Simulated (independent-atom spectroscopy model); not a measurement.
# NaYbS₂: electron backscattering and penetration

Material: NaYbS₂, density 4.895 g/cm³ (from a cell in the Crystallography Open Database). Monte Carlo simulation with 6000 electron tracks, free-atom Dirac elastic cross sections and the Joy-Luo stopping power; no straggling, secondaries or channelling.

Beam tilt 0° from the normal.

| beam (keV) | backscatter coefficient | mean exit energy / beam energy | depth holding 99 % of tracks (nm) | median deposition depth (nm) | radius holding 90 % of exits (nm) |
| --- | --- | --- | --- | --- | --- |
| 2 | 0.32 | 0.70 | 63 | 18 | 28 |
| 10 | 0.37 | 0.72 | 650 | 190 | 340 |
| 25 | 0.38 | 0.73 | 2800 | 830 | 1500 |

Run: 1.2 s of CPU time on 1 thread of Intel(R) Xeon(R) Processor @ 2.60GHz (shared host), peak memory 0.87 GiB.
